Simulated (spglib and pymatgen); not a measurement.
Simulated powder pattern, Cu Kα1, λ = 1.54056 Å (kinematic, ideal powder, no thermal factors, no anomalous dispersion; the 14 strongest lines at most, above 1 %, up to 2θ = 90°):

```csv
2θ (°),I/Imax (%)
25.33,14
29.33,100
41.95,75
49.64,7.0
52.01,27
60.83,12
66.97,2.9
68.95,34
76.64,25
82.24,2.3
```

Task: Which structure gives this pattern?
(A) CeN, Fm-3m (No. 225), a = b = c = 5.0886 Å, α = β = γ = 90.00°
(B) TaAs, I4₁md (No. 109), a = b = 3.4436 Å, c = 11.7359 Å, α = β = γ = 90.00°
(C) CeAs, Fm-3m (No. 225), a = b = c = 6.0861 Å, α = β = γ = 90.00°
(D) AlAs, F-43m (No. 216), a = b = c = 5.6758 Å, α = β = γ = 90.00°

Result: C, CeAs, Fm-3m (No. 225), a = b = c = 6.0861 Å, α = β = γ = 90.00°

Other candidates: CeN, DFT-relaxed, Materials Project mp-2493; AlAs, DFT-relaxed, Materials Project mp-2172; TaAs, DFT-relaxed, Materials Project mp-1936.

The structure is the DFT-relaxed one (GGA, GGA+U or r2SCAN) of Materials Project entry mp-2748. By spglib and pymatgen, symprec 0.01 Å.
